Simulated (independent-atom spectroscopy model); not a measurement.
**YbInCu₄: microprobe k-ratios**

Material: YbInCu₄, density 9.818 g/cm³ (from a cell in the Crystallography Open Database). k-ratios are calculated against notional pure-element standards by Monte Carlo with 8000 tracks; absorption is included, secondary fluorescence is not, and H to Be give no line.

Beam 20 keV at normal incidence, take-off angle 40°.

```csv
line,mass share (%),k-ratio,k / mass fraction,escaping fraction,mean depth (nm)
Yb Lα,31.9,0.287,0.90,0.95,220
In Lα,21.2,0.183,0.86,0.74,270
Cu Kα,46.9,0.497,1.06,0.96,220
```

Run: 0.56 s of CPU time on 1 thread of Intel(R) Xeon(R) Processor @ 2.60GHz (shared host), peak memory 0.87 GiB. The time includes the standards where they had not yet been cached.
